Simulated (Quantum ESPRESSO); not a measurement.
SnF3, space group I4/mmm (No. 139):

```
SnF3
1.0
    0.00000     4.30549     4.43595
    4.30549     0.00000     4.43595
    4.30549     4.30549     0.00000
Sn F
2 6
Cartesian
  4.30549   4.30549   4.43595
  0.00000   0.00000   0.00000
  4.30549   6.29488   4.43595
  4.30549   2.31609   4.43595
  2.31609   4.30549   4.43595
  6.29488   4.30549   4.43595
  4.30549   4.30549   6.43915
  4.30549   4.30549   2.43276
```
The cell was made here from a computed Materials Project entry: strained by +2 % along the cube axis and by -1 % across it, atoms relaxed (PBE without dispersion, pw.x of a modified build of Quantum ESPRESSO, symmetry kept). The parent is SnF3 in Fm-3m; whether this form has been observed was not checked. Stability against distortions was not tested.

```
site  Wyckoff letter  site symmetry
----  --------------  -------------
Sn1                b          4/mmm
Sn2                a          4/mmm
F1                 h            m2m
F2                 e            4mm
```

Cores are frozen. Against all-electron runs on small test molecules, this scheme's |Vzz| missed by −6 to +4 % (−29 % in KF) on F. Sn had no test against all-electron runs. Spin–orbit coupling is left out, a limit on Sn.

Where does symmetry force the field gradient to vanish or to be axial, and what does the PAW reconstruction of the field gradient on a scalar-relativistic PBE ground state (Quantum ESPRESSO, JTH datasets) give?


| site | by symmetry | Vzz (a.u.) | η_Q |
|---|---|---|---|
| Sn1 | axial, η = 0 (an axis of order 3 or more) | 0.027 | 0.00 |
| Sn2 | axial, η = 0 (an axis of order 3 or more) | 0.375 | 0.00 |
| F1 | η is free | 1.508 | 0.00 |
| F2 | axial, η = 0 (an axis of order 3 or more) | 1.544 | 0.00 |
